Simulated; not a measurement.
Is this Cd3SnO stable against decomposition?

Theory: DFT PBE, scalar-relativistic, plane waves, PAW. All cells share a 420 eV cutoff and Γ-centred k meshes spaced about 0.3 Å⁻¹ or finer (0.25 for metals, 2π included). No spin polarisation.

The zero of energy is the elements' standard structures at the same level (O₂ as a molecule); no fitted shifts are applied. The references include grey tin.

These are static total energies at zero pressure. No dispersion correction is applied, so the spacing and binding between layers, chains or molecules are poorly described (SnO P4/nmm).

The competitors are the elements and 11 reference phases of this chemical system (from databases or known types, among them Cd2SnO4, CdO, CdO2, CdSn, CdSn3, CdSnO3, Sn2O, Sn3O), relaxed at the same level; other known phases may be missing.

The candidate was reached from: random cell.

Space group P4mm (No. 99). a = 3.154 Å, b = 3.154 Å, c = 10.506 Å, α = 90.00°, β = 90.00°, γ = 90.00°
| atom | site | symmetry | x | y | z |
| --- | --- | --- | --- | --- | --- |
| Cd | 1a | 4mm | 0.0000 | 0.0000 | 0.1951 |
| Cd | 1b | 4mm | 0.5000 | 0.5000 | 0.9771 |
| Cd | 1b | 4mm | 0.5000 | 0.5000 | 0.4190 |
| Sn | 1a | 4mm | 0.0000 | 0.0000 | 0.7129 |
| O | 1a | 4mm | 0.0000 | 0.0000 | 0.5076 |

Problem. Is it stable, and against what?

Solution. Not stable. Its formation energy is -0.312 eV/atom. The lowest competing mixture at this composition is this:

```csv
phase,space group,source,share of atoms,ΔE_f (eV/atom)
Cd,-,element,0.6000,-0.0060
SnO,P4/nmm (No. 129),COD,0.4000,-1.261
```

The lowest database cell of Cd (-0.0060) lies slightly below the reference, hence the non-zero entry.

The mixture lies at -0.508 eV/atom, and the candidate lies 196 meV/atom above it. The candidate matches no cell in the subsets of the Crystallography Open Database and the Materials Project at hand. It is metastable at best. Phonons aren't part of this comparison.
